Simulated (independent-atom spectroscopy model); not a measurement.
Microprobe k-ratios of ScTaPb₂O₆

Material: ScTaPb₂O₆, density 8.836 g/cm³ (from a DFT-relaxed cell). k-ratios are calculated against notional pure-element standards by Monte Carlo with 8000 tracks; absorption is included, secondary fluorescence is not, and H to Be give no line. Absorption of lines under 1 keV comes from tables that are poor there, so their k-ratios are uncertain by tens of per cent; lines near an edge of the matrix are ill-defined too.

Input settings:

```yaml
task: "epma"
elements: ["Sc", "Ta", "Pb", "O"]
counts: [1, 1, 2, 6]
density: 8.836   # g/cm^3
beam_energy: 10.0   # keV
take_off_angle: 40   # deg
```

Beam 10 keV at normal incidence, take-off angle 40°.

```
 line  mass share (%)  k-ratio  k / mass fraction  escaping fraction  mean depth (nm)
Sc Kα             6.1   0.0706               1.16               0.90               85
Ta Mα            24.6    0.217               0.88               0.81              110
Pb Mα            56.3    0.470               0.84               0.84              100
 O Kα            13.0   0.0786               0.60               0.33              120
```

Run: 0.39 s of CPU time on 1 thread of Intel(R) Xeon(R) Processor @ 2.60GHz (shared host), peak memory 0.87 GiB. The time includes the standards where they had not yet been cached.
